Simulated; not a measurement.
Here is the system:

CdTe:
```xyz
2
Lattice="0.0000 3.0619 3.0619 3.0619 0.0000 3.0619 3.0619 3.0619 0.0000" Properties=species:S:1:pos:R:3 pbc="T T T"
Cd     0.0000     0.0000     0.0000
Te     3.0619     3.0619     3.0619
```

This is the PBE-relaxed structure.

### Question
All from the unnamed program at the PBE level (PAW), unless another level is named. Estimate the electronic character.

### Answer
metallic (no gap).

### Question
Next, the density of states at the Fermi level?

### Answer
0.58 states/eV per atom (mean over ±0.08 eV).

### Question
Give the formation energy from the elements (no fitted shifts).

### Answer
-0.28 eV/atom.

Space group Fm-3m (rock salt). This is a known high-pressure phase of the composition, computed here at zero pressure and temperature. The PBE relaxation kept the symmetry of its start; whether a distortion lowers the energy is not shown. The references are the lowest solids computed at this level, not always the standard phases. Scalar-relativistic: spin–orbit coupling is off unless named, which matters more the heavier the elements.

Potentials: the earlier of the program's two PAW sets.
